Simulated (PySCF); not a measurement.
ClF3Zr (SMILES [F][Zr]([F])([F])[Cl]): values from several kinds of calculation

```tsv
quantity	value	level	conditions
dipole moment	0.01 D	HF/def2-TZVP, PySCF	[1]
dipole moment	0.13 D	PBE/def2-TZVP, PySCF	[1]
highest occupied level	-13.42 eV	HF/def2-TZVP, PySCF	[1]
highest occupied level	-8.54 eV	PBE/def2-TZVP, PySCF	[1]
mean static polarisability	38.4 bohr³	HF/def2-TZVP, PySCF	[1]
mean static polarisability	48.6 bohr³	PBE/def2-TZVP, PySCF	[1]
orbital gap	14.66 eV	HF/def2-TZVP, PySCF	[1]
orbital gap	5.84 eV	PBE/def2-TZVP, PySCF	[1]
```

[1] gas phase, geometry r2SCAN-D4/def2-SVP.

Levels differ between rows, so values are not all on one footing.
